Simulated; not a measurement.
Monolayer Y$_{2}$CTe$_{2}$ (M2XT2 MXene (fcc sites)-type, P-3m1 in the vacuum cell, 5 atoms) under equal strain ε along x and y, atoms relaxed, DFT-PBE with PAW potentials. Strained cells keep size and symmetry, so buckling is not allowed; words on stability below refer to the unstrained layer.

| ε (%) | tension xx (N/m) |
|---|---|
| -4 | -7.01 |
| -2 | -3.32 |
| 0 | 0.00 |
| 2 | 2.89 |
| 4 | ? |

Problem. Fit the shown tensions and predict the withheld one.

Solution. A parabola gives σ = -0.01 + 155.1ε + (-500)ε² N/m, whose slope estimates C11 + C12. At ε = 0.04 that is 5.39 N/m. The run itself gave 5.38 N/m.

The layer was typed in or built on a layer type; whether it exists free-standing was not checked. The PBE relaxation kept the symmetry of its start; whether a distortion lowers the energy is not shown. The run is not spin-polarised. Scalar-relativistic: spin–orbit coupling is off unless named, which matters more the heavier the elements.

Potentials: the later of the program's two PAW sets.
